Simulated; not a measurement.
Problem. Monolayer NiSb2Te4 (MnBi2Te4-type, P-3m1 in the vacuum cell, 7 atoms) is relaxed with r²SCAN+D4 in a plane-wave PAW code. What in-plane lattice and thickness result?

Solution. a = 4.157 Å; 10.34 Å between the outermost nuclei.

Valence-band maximum: on the K–Γ line, 55 % of the way from K. Conduction-band minimum: off the standard path, at k = (-0.089, 0.466, 0.000). Ionisation potential (Kohn–Sham): 4.35 eV. Electron affinity (Kohn–Sham): 4.13 eV. Electron effective mass, in the valley off the standard path, at k = (-0.089, 0.466, 0.000): 0.19 along x, 0.87 along y (mₑ). Hole effective mass, in the valley on the K–Γ line, 55 % of the way from K: 0.17 along x, 0.38 along y (mₑ), for the valley at k = (0.151, 0.151, 0.000). Here x runs along the first lattice vector; x and y are not the principal axes of this valley, so these are not its lightest and heaviest masses. Magnetic order: ferromagnetic. Net moment: 0.29 μB per atom. Bader charges: Te -0.45 to -0.36, Sb +0.61, Ni +0.39 e.

The layer was typed in or built on a layer type; whether it exists free-standing was not checked. Symmetry was held in the r²SCAN+D4 relaxation; whether a distortion lowers the energy is not shown. The final state is ferromagnetic, the only order run, not a proven ground state. The cell computed holds one magnetic atom, so no antiferromagnetic order was within reach. Other orbital occupations within this spin state were not tried. No Hubbard U is applied. Spin–orbit coupling is left out wherever it is not named.

Potentials: the later of the program's two PAW sets.

Edges and masses are those of Kohn–Sham bands, whose gap is no quasiparticle gap.
